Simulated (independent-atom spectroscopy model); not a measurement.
# X-ray reflectivity of PbS / SiO₂

Simulated: specular X-ray reflectivity by Parratt recursion with Névot-Croce roughness and Henke factors; no beam divergence or background; θ is the grazing angle of incidence, not 2θ. Photon energy 6930.3 eV; layers from the top.

```csv
layer,density (g/cm³),thickness (nm),roughness of its top (nm)
PbS,7.34,4.75,0.29
SiO₂,2.2,substrate,0.56
```

(θ (°), log₁₀ R): (0.100, -0.03), (0.150, -0.05), (0.200, -0.07), (0.250, -0.15), (0.300, -0.41), (0.350, -0.57), (0.400, -0.72), (0.450, -0.86), (0.500, -1.00), (0.550, -1.14), (0.600, -1.29), (0.650, -1.45), (0.700, -1.61), (0.750, -1.78), (0.800, -1.96), (0.850, -2.16), (0.900, -2.38), (0.950, -2.61), (1.000, -2.87), (1.050, -3.14), (1.100, -3.41), (1.150, -3.60), (1.200, -3.63), (1.250, -3.57), (1.300, -3.49), (1.350, -3.42), (1.400, -3.37), (1.450, -3.35), (1.500, -3.36), (1.550, -3.38), (1.600, -3.41), (1.650, -3.47), (1.700, -3.53), (1.750, -3.62), (1.800, -3.71), (1.850, -3.82), (1.900, -3.94), (1.950, -4.07), (2.000, -4.21), (2.050, -4.35), (2.100, -4.48), (2.150, -4.58), (2.200, -4.65), (2.250, -4.68), (2.300, -4.68), (2.350, -4.66), (2.400, -4.65), (2.450, -4.64), (2.500, -4.63), (2.550, -4.64)

The reflectivity stays below one half from 0.3° on. Away from its ends the grid shows 2 minima deeper than 0.02 in log₁₀ R, and log₁₀ R is -4.6 at 2.55°.
